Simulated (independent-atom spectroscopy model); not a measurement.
**Na₃InCl₆: electron backscattering and penetration**

Material: Na₃InCl₆, density 2.583 g/cm³ (from a DFT-relaxed cell). Simulated by single-scattering Monte Carlo in a thick homogeneous target (6000 tracks per energy, so values carry statistical noise): Dirac partial-wave elastic cross sections of free atoms and continuous slowing down by the Joy-Luo formula, without straggling or secondary electrons. Tracks are followed down to 3 % of the beam energy or 100 eV, whichever is larger.

Beam tilt 30° from the normal.

| beam (keV) | backscatter coefficient | mean exit energy / beam energy | depth holding 99 % of tracks (nm) | median deposition depth (nm) | radius holding 90 % of exits (nm) |
| --- | --- | --- | --- | --- | --- |
| 2 | 0.29 | 0.68 | 86 | 26 | 47 |
| 3 | 0.30 | 0.67 | 150 | 48 | 89 |
| 25 | 0.30 | 0.68 | 4900 | 1600 | 3100 |

Run: 0.79 s of CPU time on 1 thread of Intel(R) Xeon(R) Processor @ 2.60GHz (shared host), peak memory 0.87 GiB.
